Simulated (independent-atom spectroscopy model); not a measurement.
## Neutron scattering length density of K₃BAs₂

Material: K₃BAs₂, density 2.395 g/cm³ (from a DFT-relaxed cell). Computed from tabulated neutron scattering lengths and cross sections; absorption goes as the wavelength, and magnetic scattering is left out.

Wavelength 4.75 Å.

```
Scattering length density                                : 1.53 × 10⁻⁶ Å⁻²
Absorption coefficient                                   : 10.7 cm⁻¹
Incoherent coefficient                                   : 0.0136 cm⁻¹
N × coherent cross section (no crystal structure)        : 0.101 cm⁻¹
1/e length, absorption and incoherent                    : 0.931 mm
X-ray scattering length density at Cu Kα (rₑNΣf₁, Henke) : 18.6 × 10⁻⁶ Å⁻²
```
